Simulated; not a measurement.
Bi:
```
Bi
1.0
    3.26676     0.00000     0.00000
   -1.63338     2.82909     0.00000
    0.00000     0.00000    26.00000
Bi
1
Direct
  0.00000   0.00000   0.50000
```
Free-standing layer in the xy plane with vacuum along z and no interaction between images.

Relaxed with r²SCAN+D4.

Q: All from r²SCAN+D4 (plane waves, PAW), unless another level is named. Give the electronic character.

A: metallic.

Q: And the work function?

A: 4.50 eV.

Q: What about the gap with spin–orbit coupling?

A: none.

Space group P6/mmm (flat triangular-type). The layer was typed in or built on a layer type; whether it exists free-standing was not checked. It is flat by the symmetry kept. The cell was relaxed with r²SCAN+D4 under the symmetry of its start; whether a distortion lowers the energy is not shown. The pairwise dispersion correction was not fitted to metals. Scalar-relativistic: spin–orbit coupling is off unless named, which matters more the heavier the elements.

Potentials: the later of the program's two PAW sets.
